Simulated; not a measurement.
The relaxed structure here is a generated cell of Nb2C: the first start was made by a random draw of sites in a space group, and the end was not matched to a known phase here, so it may be hypothetical.

One stationary structure of Nb2C. Space group P-6m2 (No. 187). The numbers are results of PBEsol (plane waves to 420 eV, PAW, scalar-relativistic), not measurements.

Space group P-6m2 (No. 187); a = 3.7006 Å, b = 3.7006 Å, c = 3.6140 Å, α = 90.00°, β = 90.00°, γ = 120.00°

| atom | site | symmetry | x | y | z |
|---|---|---|---|---|---|
| C | 1b | -6m2 | 0.0000 | 0.0000 | 0.5000 |
| Nb | 1e | -6m2 | 0.6667 | 0.3333 | 0.0000 |
| Nb | 1d | -6m2 | 0.3333 | 0.6667 | 0.5000 |

```yaml
volume_per_atom: 14.29 Å³
band_gap: no gap (metallic)
Density of states at the Fermi level: about 0.84 states/eV/atom (0.05 eV Fermi–Dirac broadening, 15×15×13 k-mesh)
shortest_distances: C–Nb 2.14 Å; Nb–Nb 2.80 Å
k-mesh: 15×15×13
```

No spin polarisation in the result.

The run could not lose the symmetry of its start, so the end can be a saddle point.

All atoms sit on sites fixed by symmetry, so only the cell could relax.
